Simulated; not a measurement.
Stability checks on a candidate for NbVB₄

It was relaxed at this level from a Materials Project cell.

These are results of DFT PBE, scalar-relativistic, plane waves, PAW, not measurements. Settings of the last relaxation (6-atom cell): 420 eV, 12×12×6 k points, Gaussian smearing of 0.10 eV, collinear spin.

```xyz
6
Lattice="3.0582 0.0000 0.0000 -1.5291 2.6485 0.0000 0.0000 0.0000 6.3466" Properties=species:S:1:pos:R:3 pbc="T T T"
Nb    0.0000    0.0000    0.0000
V     0.0000    0.0000    3.1733
B     0.0000    1.7656    4.6690
B     0.0000    1.7656    1.6776
B     1.5291    0.8828    4.6690
B     1.5291    0.8828    1.6776
```

The zero of energy is the elements' standard structures at the same level; no fitted shifts are applied.

Q: These tests were run: energy against the elements; random kick, then relaxation without symmetry; phonons on a 3×3×1 q mesh. What do they show?

A:

```tsv
test	result
energy against the elements	−0.73 eV/atom
random kick, then relaxation without symmetry	returns
phonons on a 3×3×1 q mesh	no imaginary mode on the mesh
```

It fails none of these tests. Competing phases weren't compared here.

The kick test ran on a coarse mesh. The run for the phonons used a 12×12×6 k mesh and Fermi–Dirac smearing of 0.15 eV.

Wall times, where recorded: PBE single point (6 atoms), 2.5 s; PBE cell relaxation (6 atoms), 23 s; PBE phonon run, 4.8 min. They ran on one thread of AMD EPYC 9R45 (Zen 5). Each time covers all that its run computed. The hosts were shared with other jobs. The program was a development build.
